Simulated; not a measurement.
PdCl2:
```yaml
crystal:
  lattice:
    - [3.54609, 0.00000, 0.00000]
    - [0.00000, 10.50831, 0.00000]
    - [0.00000, 0.00000, 3.34665]
  atoms:
    - { symbol: Pd, position: [0.00000, 0.00000, 0.50000] }
    - { symbol: Pd, position: [0.50000, 0.50000, 0.00000] }
    - { symbol: Cl, position: [0.63933, 0.63926, 0.50000] }
    - { symbol: Cl, position: [0.36067, 0.36074, 0.50000] }
    - { symbol: Cl, position: [0.86067, 0.13926, 0.00000] }
    - { symbol: Cl, position: [0.13933, 0.86074, 0.00000] }
```

Cartesian axes are those of the cell as given.

Problem. Give the high-frequency dielectric tensor and the Born effective charge tensors of the independent atoms from DFPT, plane-wave PAW LDA.

Solution. 
ε∞:
```
4.24  0.00  0.00
0.00  7.06  0.00
0.00  0.00  8.90
```
Z* of atom 1 (Pd), rows: field, columns: displacement, in e:
```
 0.27  -0.13   0.00
-0.37   0.80   0.00
 0.00   0.00   2.68
```
Z* of atom 3 (Cl), rows: field, columns: displacement, in e:
```
-0.14   0.04   0.00
 0.00  -0.40   0.00
 0.00   0.00  -1.34
```

Static charges for comparison (Bader): Pd1 +0.55, Cl3 -0.28 e. Born charges measure polarisation by displacement and can exceed these by far.

Space group Pnnm. The workflow started from a Materials Project entry (that database holds measured and hypothetical structures alike); the Crystallography Open Database files this formula in space group No. 58, but the cells were not matched. Whether it is the stable phase at ambient conditions was not checked. The LDA relaxation kept the symmetry of its start; whether a distortion lowers the energy is not shown. No spin polarisation was allowed. A crystal of weakly bound chains computed without a dispersion correction: the cell and the soft elastic constants depend strongly on that. Spin–orbit coupling is left out wherever it is not named.

Potentials: the later of the program's two PAW sets.
